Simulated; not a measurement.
According to plane-wave PAW PBE, YGe in the orthorhombic phase (Cmcm; Ge on 4c, Y on 4c) relaxes to a = 4.298 Å, b = 10.758 Å, c = 3.963 Å. Its formation energy from the elements is -906 meV/atom, with no fitted shifts.

Electronic character: metallic (no gap).

An equation-of-state fit gives a bulk modulus of 78.2 GPa.

A made-up cell: these elements were put on the sites of a structure type; the Crystallography Open Database copy checked does not list it. Its standing as an ambient phase is unchecked. The PBE relaxation kept the symmetry of its start; its stability against distortions is not shown here. No spin polarisation was allowed. The volume moved by -16 % from the start of the relaxation. The references are the lowest solids computed at this level, not always the standard phases. Scalar-relativistic: spin–orbit coupling is off unless named, which matters more the heavier the elements.

Potentials: the later of the program's two PAW sets.
